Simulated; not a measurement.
MoS₂ (space group P6_3/mmc)

```xyz
12
Lattice="3.1731 0.0000 0.0000 -1.5865 2.7479 0.0000 0.0000 0.0000 24.8714" Properties=species:S:1:pos:R:3 pbc="T T T"
Mo     1.5865     0.9160    21.7636
Mo     0.0000     1.8320     3.1078
Mo     1.5865     0.9160     9.3268
Mo     0.0000     1.8320    15.5446
S      0.0000     1.8320    23.3193
S      1.5865     0.9160     1.5521
S      0.0000     1.8320    10.8825
S      1.5865     0.9160    13.9889
S      1.5865     0.9160    17.1003
S      0.0000     1.8320     7.7711
S      1.5865     0.9160     4.6635
S      0.0000     1.8320    20.2079
```

The slice is a (0001) plane (indices of the conventional cell) through the point (0.667, 0.333, 0.875) (fractional), spanned by u = [110] and v = [1 -1 0] in vectors of this cell: u (3.17 Å) and v (5.50 Å, at 90° to u). It covers one period; positions are fractions (u, v).

Calculation: r2SCAN+rVV10 (plane waves to 500 eV, PAW, scalar-relativistic). k mesh 10×10×2. These are valence fields of a PAW run, semicore shells included where kept as valence: close to a nucleus they are smooth pseudo fields. MoS2 is run without spin polarisation. MoS2 was relaxed with its symmetry unable to fall. The relaxation of MoS2 began in P-3m1 and ended in this group.

Sketch the density of the lowest conduction band (whole band as if filled, smooth part) on this plane as a map.


| v \ u | 0.00 | 0.17 | 0.33 | 0.50 | 0.67 | 0.83 |
|---|---|---|---|---|---|---|
| 0.90 | 0.084 | 0.070 | 0.019 | 0.004 | 0.019 | 0.070 |
| 0.80 | 0.026 | 0.016 | 0.006 | 0.003 | 0.006 | 0.016 |
| 0.70 | 0.003 | 0.005 | 0.017 | 0.027 | 0.017 | 0.005 |
| 0.60 | 0.004 | 0.017 | 0.078 | 0.060 | 0.078 | 0.017 |
| 0.50 | 0.006 | 0.031 | 0.069 | 0.001 | 0.069 | 0.031 |
| 0.40 | 0.004 | 0.019 | 0.070 | 0.084 | 0.070 | 0.019 |
| 0.30 | 0.003 | 0.006 | 0.016 | 0.026 | 0.016 | 0.006 |
| 0.20 | 0.027 | 0.017 | 0.005 | 0.003 | 0.005 | 0.017 |
| 0.10 | 0.060 | 0.078 | 0.017 | 0.004 | 0.017 | 0.078 |
| 0.00 | 0.001 | 0.069 | 0.031 | 0.006 | 0.031 | 0.069 |

Values: density of the lowest conduction band (whole band as if filled, smooth part) in e/Å³.
